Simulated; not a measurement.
**Settings compared: SrLi2Cr4Sn**

The command:

```bash
dft run input.yaml --threads 1 --pin off --max-ram 2560MiB --backend cpu --events-out ev --progress --plain --runs-dir out
```

The input file (plane waves):

```yaml
crystal:
  lattice:
    - [-3.045754, 3.045754, 3.621607]
    - [3.045754, -3.045754, 3.621607]
    - [3.045754, 3.045754, -3.621607]
  atoms:
    - { symbol: Sn, position: [0.0, 0.0, 0.0] }
    - { symbol: Sr, position: [0.5, 0.5, 0.0] }
    - { symbol: Li, position: [0.25, 0.75, 0.5] }
    - { symbol: Li, position: [0.75, 0.25, 0.5] }
    - { symbol: Cr, position: [0.03526, 0.03526, 0.4132] }
    - { symbol: Cr, position: [0.96474, 0.37794, 0.0] }
    - { symbol: Cr, position: [0.62206, 0.62206, 0.5868] }
    - { symbol: Cr, position: [0.37794, 0.96474, 0.0] }
  symmetry: { tolerance: 0.0003 }
kpoints:
  mp_grid: { grid: [4, 4, 4], shift: [0, 0, 0] }
magnetization:
  spin_polarized: false
scf:
  occupations: { method: fermi_dirac }
hamiltonian:
  pseudopotentials: { kind: paw }
  xc: lda
  hubbard:
    projectors: all-electron-ortho-atomic
    sites: [{ species: Cr, l: d, u_eff: 1.91 }]
basis:
  ecutwfc: 420
output:
  forces: true
  stress: true
  eigenvalues: true
```

Origin of the cell: a known structure type with other elements, at an estimated volume, so it need not be a known compound.

The smearing width isn't typed, so it takes its default of 0.1 eV.

Output of this run (shortened):

```
Sn: projections on atomic orbitals take those of the free atom [Kr] 4d10 5s2 5p2, of charge +0.00 (hamiltonian.pseudopotentials.projection_atoms); the dataset's partial waves leave at most 5. […]
Sr: projections on atomic orbitals take those of the free atom [Ar 3d10] 4s2 4p6 5s2, of charge +0.00 (hamiltonian.pseudopotentials.projection_atoms); the dataset's partial waves leave at mos […]
Li: projections on atomic orbitals take those of the free atom 1s2 2s1, of charge +0.00 (hamiltonian.pseudopotentials.projection_atoms); the dataset's partial waves leave at most 8.9e-11 of a […]
Cr: projections on atomic orbitals take those of the free atom [Ne] 3s2 3p6 3d5 4s1, of charge +0.00 (hamiltonian.pseudopotentials.projection_atoms); the dataset's partial waves leave at most […]
Pseudopotentials: kind: paw
Pseudopotential: Sn, paw, valence charge 14, recommended cutoff 420 eV (normal), Sn.paw
Pseudopotential: Sr, paw, valence charge 10, recommended cutoff 420 eV (normal), Sr.paw
Pseudopotential: Li, paw, valence charge 3, recommended cutoff 420 eV (normal), Li.paw
Pseudopotential: Cr, paw, valence charge 14, recommended cutoff 420 eV (normal), Cr.paw
Functional definition: SPW92
  exchange = slater_x
  correlation = pw_c
Crystal: 8 atoms, lattice volume = 134.385 Å³
Basis set: ecut = 420 eV, 2669 PW (Γ)
[… 15 lines left out …]
Initial density: superposition of atomic densities (chi_scale 0.1, normalization cell, long waves kept (reshape's long-wave potential 0.00 eV rms))
Functional: x = slater, c = lda
SCF iter   1: F=—  HF=-23000.446248 eV  Δρ=1.96e-1  dr2=6.82e1
SCF iter   2: F=—  HF=-22995.773077 eV  Δρ=1.65e-1  dr2=3.10e1
SCF iter   3: F=—  HF=-22991.378642 eV  Δρ=2.90e-2  dr2=1.99e0
SCF iter   4: F=—  HF=-22991.237774 eV  Δρ=2.46e-2  dr2=6.85e-1
SCF iter   5: F=—  HF=-22991.177870 eV  Δρ=5.10e-3  dr2=2.14e-2
[… 6 lines left out …]
SCF iter  12: F=—  HF=-22991.191043 eV  Δρ=1.76e-4  dr2=2.01e-5
SCF iter  13: F=—  HF=-22991.191099 eV  Δρ=9.27e-5  dr2=5.72e-6
SCF iter  14: F=—  HF=-22991.191109 eV  Δρ=3.95e-5  dr2=8.36e-7
SCF iter  15: F=—  HF=-22991.191111 eV  Δρ=2.01e-5  dr2=2.49e-7
SCF iter  16: F=-22991.191111 eV  HF=-22991.191112 eV  Δρ=6.17e-6  dr2=3.62e-8
SCF 1 converged in 16 iterations: F = -22991.191111 eV  dr2 = 3.62e-8
SCF converged after 16 iterations
Free energy (F): -22991.191111 eV
Harris-Foulkes:  -22991.191112 eV  (|F-HF|=2.72e-8)
Internal energy: -22990.712224 eV  (E = F + TS)
E sigma→0 (E₀):  -22990.951668 eV
Entropy (-TS):   -0.478888 eV (-59.861 meV/atom)
Fermi energy:    10.650253 eV
--- Per-component energies (eV) ---
  E_band       = -1263.959836
  E_kinetic    = 1879.974038
  E_local      = -9192.830895  (includes V_loc(G=0)·N_el)
  E_nonlocal   = 473.804567
  E_hartree    = 3993.570387
  E_xc         = -1124.674208
  E_vxc        = -996.749619  (∫ρ·V_xc dr)
  E_hubbard    = 8.584522  (on-site DFT+U / exact-exchange correction)
  E_vhub       = -4.317417  (the Hubbard potential's part of the band-sum identity)
  E_paw        = -11211.029086  (= ΣΔE_a)
  E_vpaw       = -1411.000410  (= ΣTr[D̂ρ^β])
  E_aug_tail   = 0.001448  (compensation charges beyond the density's cutoff)
  E_ewald      = -7820.292531
  E_core_change = 2.179533  (= ΣΔE_core)
  E_smearing   = -0.478888  (= −TS)
  Σ components = -22991.191111   (vs F -22991.191111, Δ=0.00e0)
--- Forces (eV/Å), atoms counted from 1 ---
[… 4 lines left out …]
  atom   5  Cr     3.153448     3.153448    -3.556320
  atom   6  Cr     3.153448    -3.153448     3.556320
  atom   7  Cr    -3.153448    -3.153448    -3.556320
  atom   8  Cr    -3.153448     3.153448     3.556320
  max |Σ_I F_I| component: 4.44e-16 eV/Å
--- Stress (GPa, compression-positive) ---
       20.181403      -0.000000      -0.000000
       -0.000000      20.181403       0.000000
       -0.000000       0.000000       9.131410
  P = ⅓ Tr σ = 16.4981 GPa (164.981 kbar)
Occupation matrices written to <dir>
```

The same input was run again with these changes:

1. `crystal.symmetry` { tolerance: 0.0003 } → { detect: false }; `basis.ecutwfc` 420 → "58.8 Ry"
2. `hamiltonian.hubbard` { projectors: all-electron-ortho-atomic, sites: [{ species: Cr, l: d, u_eff: 1.91 }] } → { sites: [{ species: Cr, l: d, u_eff: 4.0 }], double_counting: amf }
3. `scf.occupations.method` fermi_dirac → tetrahedron; `scf.mixing.preconditioner` default → local_kerker
4. `basis.ecutwfc` 420 → "120 eV"; `scf.max_iter` default → 100

```csv
run,end,SCF iterations,P (GPa),max force component (eV/Å),moment (μB),ΔE(σ→0) (meV/atom)
base,converged,16,16.50,3.556,–,0
1,converged,29,16.48,3.554,–,-1.52
2,converged,39,27.14,4.052,–,–
3,converged,15,16.46,3.711,–,-0.11
4,converged,11,-28.66,3.780,–,61603.38
```

Energies are compared only where functional, datasets, charge and starting cell are the same.

Not properties of the system: run 4 (a cutoff far too low).

Caveats of the base run: no spin polarisation, so a magnetic state may lie lower; the k mesh is coarse if the cell is a metal.

Run 3: forces and stress under tetrahedra may miss the slope of the energy.
Run 4: the cutoff lies below the datasets' advice.

The base run took 17 s of wall time on 1 CPU thread(s) of a shared host, from the program's own first density.
